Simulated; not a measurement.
# InP structure problem

A model phase of InP is hexagonal.

Simulated powder pattern, Cu Kα, λ = 1.54184 Å (kinematic, ideal powder, no thermal factors, no anomalous dispersion; the 18 strongest lines at most, above 1 %, up to 2θ = 90°):

```tsv
2θ (°)	I/Imax (%)
24.84	23
26.64	51
28.64	16
31.45	100
44.87	13
46.37	33
48.09	29
50.96	28
55.42	6.7
59.29	5.7
59.50	12
59.68	15
70.21	6.4
72.67	17
81.93	14
82.26	12
83.53	5.7
87.85	5.2
```

Question: Assign Miller indices and find the cell.

Answer: Centring P, a = b = 4.138 Å, c = 9.351 Å, α = β = 90.00°, γ = 120.00°. Lines: 24.84° (1 0 -1 0), 26.64° (1 0 -1 1), 28.64° (0003), 31.45° (1 0 -1 2), 44.87° (1 1 -2 1), 46.37° (1 0 -1 4), 48.09° (1 1 -2 2), 50.96° (2 0 -2 0), 55.42° (1 0 -1 5), 59.29° (0006), 59.50° (2 0 -2 3), 59.68° (1 1 -2 4), 70.21° (2 1 -3 1), 72.67° (2 1 -3 2), 81.93° (2 0 -2 6), 82.26° (2 1 -3 4), 83.53° (3 0 -3 2), 87.85° (1 0 -1 8). The structure behind the pattern has space group P6₄22 (No. 181); the lines alone need not fix it.

The structure was relaxed: r2SCAN, not spin-polarised, no dispersion term. The cell is a decorated prototype, which may or may not be a known phase. By spglib and pymatgen, symprec 0.01 Å.
